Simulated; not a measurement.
TiPbO₃ (cubic perovskite, Pm-3m), a = b = c = 3.8841 Å, α = β = γ = 90.00°.

Relaxed with LDA.

Problem. Decompose the optical modes at the zone centre into irreducible representations, and say which are infrared and Raman allowed.

Solution. Point group m-3m: Γ_opt = 3T1u + T2u. Infrared: T1u. Raman: none.

Problem. Assign frequencies (DFPT, DFT-LDA with PAW potentials; without the LO–TO term).

Solution. T1u 144i, T1u 120, T2u 227, T1u 504 cm⁻¹.

This is a known high-temperature phase of the composition, computed here at zero pressure and temperature. The LDA relaxation kept the symmetry of its start. At this level the phase is dynamically unstable (imaginary phonons). No spin polarisation was allowed. Scalar-relativistic: spin–orbit coupling is off unless named, which matters more the heavier the elements.

Potentials: the later of the program's two PAW sets.
